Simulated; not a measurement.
Input:

Input:
```yaml
crystal:
  lattice:
    - [0.0, 2.5974520053, 2.5974520053]
    - [2.5974520053, 0.0, 2.5974520053]
    - [2.5974520053, 2.5974520053, 0.0]
  atoms:
    - { symbol: Sr, position: [0.5, 0.5, 0.5] }
    - { symbol: O, position: [0.0, 0.0, 0.0] }
kpoints:
  mp_grid: { grid: [9, 9, 9] }
  band_path:
    path:
      - [[0.0, 0.0, 0.0], [0.5, 0.0, 0.5], [0.625, 0.25, 0.625]]  # Γ-X-U
      - [[0.375, 0.375, 0.75], [0.0, 0.0, 0.0], [0.5, 0.5, 0.5], [0.5, 0.25, 0.75], [0.5, 0.0, 0.5]]  # K-Γ-L-W-X
      - [VBM, CBM]
    npoints: 18
basis: { xc_grid: 2 }
hamiltonian:
  xc: pbe
  pseudopotentials: { kind: paw }
scf:
  n_extra_bands: 8
  convergence: { dr2_threshold: 0.0000000001 }
  occupations: { method: fixed }
checkpoint: { write: static.run }
output:
  forces: true
  stress: true
  eigenvalues: true
  cutoff_correction: 700 eV
  dos:
    e_range: [-15.0, 12.0]
    de: 0.05
    nscf_kmesh: { grid: [14, 14, 14] }
    projected: { site_lists: { cell: [O, Sr] } }
```

Output (shortened):

```
Pseudopotential: Sr, paw, valence charge 10
Pseudopotential: O, paw, valence charge 6
Functional definition: PBE
Crystal: 2 atoms, lattice volume = 35.049 Å³
Basis set: ecut = 420 eV, 701 PW (Γ), exchange–correlation on 50×50×50 points (8 copies of the dense FFT grid, shifted against one another)
Bands: 16, of which v1, the nominal top of the filled ones, is band 8 counted from 1 (7 counted from 0)
Symmetry: 48 space group operations
Space group: Fm-3m (ITA 225), of the structure as read, at distance tolerance 3.3e-5 Å
k-points: 35 of 729
SCF iter   1: F=—  HF=-4114.628283 eV  |F-HF|=—  |Δ(HF+E_count)|=         —  Δρ=3.58e-4  dr2=7.71e-6  ethr=1.77e-3  ⟨swp⟩=6.0  Hψ=3161  notcnv=0  defer=206
preconditioner: auto → none
SCF iter   2: F=—  HF=-4114.628641 eV  |F-HF|=—  |Δ(HF+E_count)|=   3.58e-4  Δρ=3.31e-4  dr2=3.36e-5  ethr=4.82e-8  ⟨swp⟩=3.9  Hψ=1588  notcnv=0  defer=208
SCF iter   3: F=—  HF=-4114.628682 eV  |F-HF|=—  |Δ(HF+E_count)|=   4.15e-5  Δρ=2.94e-4  dr2=1.97e-5  ethr=4.82e-8  ⟨swp⟩=2.0  Hψ=748  notcnv=0  defer=208
SCF iter   4: F=—  HF=-4114.628699 eV  |F-HF|=—  |Δ(HF+E_count)|=   1.66e-5  Δρ=1.61e-4  dr2=7.11e-6  ethr=4.82e-8  ⟨swp⟩=2.2  Hψ=684  notcnv=0  defer=187
SCF iter   5: F=—  HF=-4114.628701 eV  |F-HF|=—  |Δ(HF+E_count)|=   1.57e-6  Δρ=1.25e-5  dr2=4.88e-8  ethr=4.44e-8  ⟨swp⟩=2.1  Hψ=610  notcnv=0  defer=109
SCF iter   6: F=—  HF=-4114.628702 eV  |F-HF|=—  |Δ(HF+E_count)|=   1.68e-6  Δρ=5.08e-6  dr2=8.74e-9  ethr=3.05e-10  ⟨swp⟩=2.1  Hψ=638  notcnv=0  defer=77
SCF iter   7: F=—  HF=-4114.628702 eV  |F-HF|=—  |Δ(HF+E_count)|=   1.22e-9  Δρ=1.46e-6  dr2=7.14e-10  ethr=5.46e-11  ⟨swp⟩=1.0  Hψ=505  notcnv=0  defer=77
SCF iter   8: F=—  HF=-4114.628702 eV  |F-HF|=—  |Δ(HF+E_count)|=  1.21e-10  Δρ=7.20e-7  dr2=1.83e-10  ethr=4.46e-12  ⟨swp⟩=1.0  Hψ=502  notcnv=0  defer=77
SCF iter   9: F=-4114.628702 eV  HF=-4114.628702 eV  |F-HF|=1.64e-11  |Δ(HF+E_count)|=  3.27e-11  Δρ=2.25e-7  dr2=1.78e-11  ethr=1.00e-12  ⟨swp⟩=12.5  Hψ=3280  notcnv=0
SCF 1 converged in 9 iterations: F = -4114.628702 eV  dr2 = 1.78e-11
NSCF: frozen V_eff on 16 k-points
NSCF: frozen V_eff on 16 k-points
NSCF: frozen V_eff on 16 k-points
NSCF: frozen V_eff on 9 k-points
NSCF: frozen V_eff on 5 k-points
NSCF: frozen V_eff on 5 k-points
NSCF: frozen V_eff on 5 k-points
NSCF: frozen V_eff on 5 k-points
NSCF: frozen V_eff on 3 k-points
NSCF: frozen V_eff on 129 k-points
NSCF: frozen V_eff on 104 k-points
SCF converged after 9 iterations
Free energy (F): -4114.628702 eV
Harris-Foulkes:  -4114.628702 eV  (|F-HF|=1.64e-11)
Internal energy: -4114.628702 eV  (E = F + TS)
E sigma→0 (E₀):  -4114.628702 eV
Estimated correction to a cutoff of 700 eV: -0.006195 eV
Fermi energy:    7.605591 eV
--- Per-component energies (eV) ---
  E_band       = -63.926307
  E_kinetic    = 422.138508
  E_local      = -878.521775  (includes V_loc(G=0)·N_el)
  E_nonlocal   = 250.053224
  E_hartree    = 238.520816
  E_xc         = -249.123381
  E_vxc        = -258.824608  (∫ρ·V_xc dr)
  E_paw        = -2852.271551  (= ΣΔE_a)
  E_vpaw       = -75.815738  (= ΣTr[D̂ρ^β])
  E_aug_tail   = 0.002366  (compensation charges beyond the density's cutoff)
  E_ewald      = -1045.426910
  E_smearing   =  0.000000  (= −TS)
  E_closure    = 0.000000  (closes the sum)
  Σ components = -4114.628702   (vs F -4114.628702, Δ=0.00e0)
  [band-id]    e_kinetic+e_local+e_nonlocal+2·e_hartree+e_vxc+e_vpaw+e_augmentation_tail = -63.926391   (vs E_band -63.926307, Δ=-8.45e-5)
--- Forces (eV/Å), atoms counted from 1 ---
  atom   1  Sr     0.00000000     0.00000000     0.00000000
  atom   2  O      0.00000000     0.00000000     0.00000000
  max |Σ_I F_I| component: 0.0 eV/Å
--- Stress (GPa, compression-positive) ---
        0.005034       0.000000       0.000000
        0.000000       0.005034       0.000000
        0.000000       0.000000       0.005034
  P = ⅓ Tr σ = 0.0050 GPa (0.050 kbar)
--- Band table (eV; the first three rows and the last of 35) ---
  k-point 0: bands = ["-24.8123", "-7.4194", "-6.4816", "-6.4816", "-6.4816", "7.6056", "7.6056", "7.6056", "11.3958", "13.7950", "13.7950", "13.7950", "15.8990", "15.8990", "19.9254", "30.2827"]
  k-point 1: bands = ["-24.7984", "-7.7199", "-6.4907", "-6.4907", "-6.2166", "7.2469", "7.4602", "7.4602", "11.9502", "13.6601", "14.0266", "14.0266", "16.2047", "16.2047", "20.7044", "29.1564"]
  k-point 2: bands = ["-24.7629", "-8.2112", "-6.5135", "-6.5135", "-5.8155", "6.5466", "7.1230", "7.1230", "13.1908", "13.5719", "14.6716", "14.6716", "16.9985", "16.9985", "22.4361", "26.9850"]
  k-point 34: bands = ["-24.6575", "-8.1427", "-7.0373", "-7.0329", "-5.9049", "6.5240", "7.0638", "7.1847", "13.1343", "14.1041", "16.0894", "18.2541", "18.6620", "20.0466", "21.4530", "22.3578"]
```

Cost: very roughly 10 core-seconds on shared cores.

Symmetry was held in the PBE relaxation. Scalar-relativistic: spin–orbit coupling is off unless named, which matters more the heavier the elements.

Potentials: the later of the program's two PAW sets.

The program is a plane-wave DFT code.
